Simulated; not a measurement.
Input file for the unnamed code:

Unnamed-code input:
```yaml
crystal:
  lattice:
    - [4.4373042843, 0.0, 0.0]
    - [-2.2186521422, 3.8428182345, 0.0]
    - [0.0, 0.0, 10.0722559039]
  atoms:
    - { symbol: Hg, position: [0.6428200792, 0.6428200792, 0.0] }
    - { symbol: Hg, position: [0.3571799208, 0.0, 0.6666666667] }
    - { symbol: Hg, position: [0.0, 0.3571799208, 0.3333333333] }
    - { symbol: Te, position: [0.5486396583, 0.5486396583, 0.5] }
    - { symbol: Te, position: [0.4513603417, 0.0, 0.1666666667] }
    - { symbol: Te, position: [0.0, 0.4513603417, 0.8333333333] }
kpoints:
  mp_grid: { grid: [7, 7, 3] }
basis: { xc_grid: 2 }
hamiltonian:
  xc: lda
  pseudopotentials: { kind: paw }
scf:
  occupations: { method: gaussian, width: 0.01 }
relax:
  f_tol: 0.002
  max_steps: 60
  cell: { stress_tol: 0.008 }
output: { eigenvalues: true }
```

Output (shortened):

```
Relaxation: its limit of steps is 60 (relax.max_steps)
Pseudopotentials: kind: paw
Pseudopotential: Hg, paw, valence charge 20
Pseudopotential: Te, paw, valence charge 16
Functional definition: SPW92
Crystal: 6 atoms, lattice volume = 171.750 Å³
Basis set: ecut = 420 eV, 3351 PW (Γ), exchange–correlation on 60×60×144 points (8 copies of the dense FFT grid, shifted against one another)
Bands: 65, of which v1, the nominal top of the filled ones, is band 54 counted from 1 (53 counted from 0)
Symmetry: 6 space group operations
Space group: P3221 (ITA 154), of the structure as read, at distance tolerance 5.6e-5 Å
k-points: 20 of 147 (time reversal used)
PAW frozen core: Hg, regenerated for the run's functional, and the local potential with it
PAW frozen core: Te, regenerated for the run's functional, and the local potential with it
Initial wavefunctions: pseudopotential atomic-orbital guess
Eigensolver: davidson
Functional: x = slater, c = lda
all-band conjugate gradients solve this SCF's bands
SCF 1 converged in 7 iterations: F = -61049.481425 eV  dr2 = 8.05e-9
relax step   1: F+E_penalty+E_count = -61049.48142501 eV  Δ(F+E_penalty+E_count) = +0.000e0 eV  max|allowed force component| = 7.674e-3 eV/Å  Δτ_max = 0.0000 Å  P = -0.046 GPa  Ω = 171.750 Å³  (7 SCF iters, dr2 threshold 1.00e-7 eV, accepted)
density extrapolation: transplant  |δρ|_rms = 1.699e-2 e/Å³  SAD shift = 1.569e-2 e/Å³
Crystal: 6 atoms, lattice volume = 171.148 Å³
Initial density: handed on by an earlier stage of this run
Initial wavefunctions: those handed on with the density
SCF 2 converged in 5 iterations: F = -61049.481621 eV  dr2 = 2.83e-9
relax step   2: F+E_penalty+E_count = -61049.48162053 eV  Δ(F+E_penalty+E_count) = -1.955e-4 eV  max|allowed force component| = 1.139e-3 eV/Å  Δτ_max = 0.0065 Å  P = +0.056 GPa  Ω = 171.148 Å³  energy of the carried Pulay correction = +1.422e-4 eV  (5 SCF …
density extrapolation: transplant  |δρ|_rms = 1.701e-2 e/Å³  SAD shift = 5.395e-3 e/Å³
Crystal: 6 atoms, lattice volume = 171.409 Å³
SCF 3 converged in 4 iterations: F = -61049.481608 eV  dr2 = 4.30e-9
relax step   3: F+E_penalty+E_count = -61049.48160771 eV  Δ(F+E_penalty+E_count) = +1.282e-5 eV  max|allowed force component| = 9.210e-4 eV/Å  Δτ_max = 0.0021 Å  P = +0.000 GPa  Ω = 171.409 Å³  energy of the carried Pulay correction = +8.053e-5 eV  (4 SCF …
Crystal: 6 atoms, lattice volume = 171.409 Å³
Initial wavefunctions: pseudopotential atomic-orbital guess (no wavefunctions were taken with the density)
SCF 4 converged in 6 iterations: F = -61049.481525 eV  dr2 = 1.15e-13
relax step   4: F+E_penalty+E_count = -61049.48152472 eV  Δ(F+E_penalty+E_count) = +8.298e-5 eV  max|allowed force component| = 9.200e-4 eV/Å  Δτ_max = 0.0000 Å  P = +0.001 GPa  Ω = 171.409 Å³  stress off target by 2.82e-3 GPa  SCF on the basis re-selected at …
SCF converged after 6 iterations
Stability not checked: this state was not tested for a lower state beside it, because too few of the mixer's solves of this state at the end of the SCF gave a …
Free energy (F): -61049.481525 eV
Harris-Foulkes:  -61049.481525 eV  (|F-HF|=0.00e0)
Internal energy: -61049.481525 eV  (E = F + TS)
E sigma→0 (E₀):  -61049.481525 eV
Fermi energy:    11.075744 eV
--- Per-component energies (eV) ---
  E_band       = -2089.873561
  E_kinetic    = 2359.691363
  E_local      = -12382.994144  (includes V_loc(G=0)·N_el)
  E_nonlocal   = -673.724514
  E_hartree    = 6099.406100
  E_xc         = -1029.603524
  E_vxc        = -1102.130977  (∫ρ·V_xc dr)
  E_paw        = -42495.166953  (= ΣΔE_a)
  E_vpaw       = -2489.529530  (= ΣTr[D̂ρ^β])
  E_aug_tail   = 0.002044  (compensation charges beyond the density's cutoff)
  E_ewald      = -12930.856159
  E_core_change = 3.764262  (= ΣΔE_core)
  E_smearing   =  0.000000  (= −TS)
  E_closure    = 0.000000  (closes the sum)
  Σ components = -61049.481525   (vs F -61049.481525, Δ=0.00e0)
--- Forces (eV/Å), atoms counted from 1 ---
  atom   1  Hg    -0.00046000    -0.00079674     0.00000000
  atom   2  Hg     0.00092000     0.00000000     0.00000000
  atom   3  Hg    -0.00046000     0.00079674     0.00000000
  atom   4  Te     0.00010802     0.00018710     0.00000000
  atom   5  Te    -0.00021604     0.00000000     0.00000000
  atom   6  Te     0.00010802    -0.00018710     0.00000000
  max |Σ_I F_I| component: 9.78e-17 eV/Å
--- Stress (GPa, compression-positive) ---
       -0.000546       0.000000       0.000000
        0.000000      -0.000546       0.000000
        0.000000       0.000000       0.002824
  P = ⅓ Tr σ = 0.0006 GPa (0.006 kbar)
  The stress holds the Pulay correction. Without it, at fixed plane waves, as pw.x and ABINIT print it: P = -0.0373 GPa
  The stress includes an estimate of the error left by incomplete SCF convergence (largest component  0.0000 GPa; it does not cover the PAW one-centre terms).
--- Band table (eV; the first three rows and the last of 20) ---
  k-point 0: bands = ["-104.2890", "-104.2890", "-104.2890", "-52.6658", "-52.6658", "-52.6658", "-52.5464", "-52.5464", "-52.5462", "-52.5436", "-52.5435", "-52.5435", "-25.8767", "-25.8767", "-25.8756", "-25.8749", "-25.8749", "-25.8749", "-25.8244", …
  k-point 1: bands = ["-104.2890", "-104.2890", "-104.2890", "-52.6659", "-52.6658", "-52.6658", "-52.5465", "-52.5463", "-52.5462", "-52.5436", "-52.5436", "-52.5435", "-25.8766", "-25.8765", "-25.8760", "-25.8754", "-25.8747", "-25.8746", "-25.8244", …
  k-point 2: bands = ["-104.2890", "-104.2890", "-104.2890", "-52.6659", "-52.6659", "-52.6658", "-52.5464", "-52.5464", "-52.5462", "-52.5436", "-52.5436", "-52.5436", "-25.8768", "-25.8766", "-25.8754", "-25.8751", "-25.8749", "-25.8747", "-25.8243", …
  k-point 19: bands = ["-104.2890", "-104.2890", "-104.2890", "-52.6659", "-52.6659", "-52.6658", "-52.5464", "-52.5464", "-52.5463", "-52.5437", "-52.5437", "-52.5436", "-25.8771", "-25.8760", "-25.8756", "-25.8749", "-25.8748", "-25.8745", "-25.8239", …
  band table: 65 of 65 bands, residual norms ≤ 1.0e-3 eV
--- Relaxed structure (3 steps of the walk, 3 accepted, 1 SCFs on fresh bases) ---
  F+E_penalty+E_count = -61049.48152472 eV   max|allowed force component| = 9.200e-4 eV/Å   (the final SCF, on the basis selected at the relaxed cell)
to start a new deck from the relaxed geometry:
  cell:  # Å, volume = 171.4085 Å³
    - [4.434685100614695, 2.8850470954572058e-11, -1.8745102834120995e-19]
    - [-2.2173425503323325, 3.8405499549022495, 2.0432041439348532e-19]
    - [-4.254958880320139e-19, 2.8987583297490238e-19, 10.064128421063643]
  atoms:
    - { symbol: Hg, position: [0.6427948919331644, 0.6427948919331644, 0.0] }
    - { symbol: Hg, position: [0.3572051080668354, 0.0, 0.6666666666666667] }
    - { symbol: Hg, position: [-2.7736172810095392e-17, 0.3572051080668354, 0.3333333333333334] }
    - { symbol: Te, position: [0.5496303869380867, 0.5496303869380869, 0.5] }
    - { symbol: Te, position: [0.4503696130619131, -1.296596674103503e-19, 0.16666666666666669] }
    - { symbol: Te, position: [-2.7707068601795108e-17, 0.4503696130619132, 0.8333333333333334] }
```

Cost: around 100 core-seconds (rough) on shared cores.

Space group P3_221. The first step of the workflow began from a Materials Project structure, measured or hypothetical; the Crystallography Open Database copy checked does not list it. It is not the phase usual at ambient conditions (space group No. 216). The cell was relaxed with LDA under the symmetry of its start; its stability against distortions is not shown here. Scalar-relativistic: spin–orbit coupling is off unless named, which matters more the heavier the elements.

Potentials: the later of the program's two PAW sets.

The unnamed code is a plane-wave DFT program.
